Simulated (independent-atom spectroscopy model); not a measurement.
X-ray reflectivity of AlAs / CdTe / Fe / SrTiO₃

Simulated: specular X-ray reflectivity by Parratt recursion with Névot-Croce roughness and Henke factors; no beam divergence or background; θ is the grazing angle of incidence, not 2θ. Photon energy 6930.3 eV; layers from the top.

| layer | density (g/cm³) | thickness (nm) | roughness of its top (nm) |
| --- | --- | --- | --- |
| AlAs | 3.73 | 16.9 | 0.78 |
| CdTe | 5.63 | 22.9 | 0.93 |
| Fe | 7.72 | 15.1 | 0.81 |
| SrTiO₃ | 5.12 | substrate | 0.73 |

| θ (°) | log₁₀ R |
| --- | --- |
| 0.07 | -0.01 |
| 0.09 | -0.01 |
| 0.11 | -0.01 |
| 0.13 | -0.02 |
| 0.15 | -0.02 |
| 0.17 | -0.02 |
| 0.19 | -0.03 |
| 0.21 | -0.03 |
| 0.23 | -0.04 |
| 0.25 | -0.05 |
| 0.27 | -0.06 |
| 0.29 | -0.08 |
| 0.31 | -0.13 |
| 0.33 | -0.26 |
| 0.35 | -0.81 |
| 0.37 | -2.16 |
| 0.39 | -1.51 |
| 0.41 | -1.10 |
| 0.43 | -0.79 |
| 0.45 | -1.20 |
| 0.47 | -2.01 |
| 0.49 | -1.44 |
| 0.51 | -1.61 |
| 0.53 | -2.25 |
| 0.55 | -2.68 |
| 0.57 | -3.36 |
| 0.59 | -2.63 |
| 0.61 | -2.08 |
| 0.63 | -2.08 |
| 0.65 | -2.58 |
| 0.67 | -2.88 |
| 0.69 | -2.24 |
| 0.71 | -2.10 |
| 0.73 | -2.29 |
| 0.75 | -2.79 |
| 0.77 | -3.22 |
| 0.79 | -3.16 |
| 0.81 | -3.40 |
| 0.83 | -3.58 |
| 0.85 | -3.22 |

The reflectivity stays below one half from 0.35° on. Away from its ends the grid shows 6 minima deeper than 0.02 in log₁₀ R, and log₁₀ R is -3.2 at 0.85°.
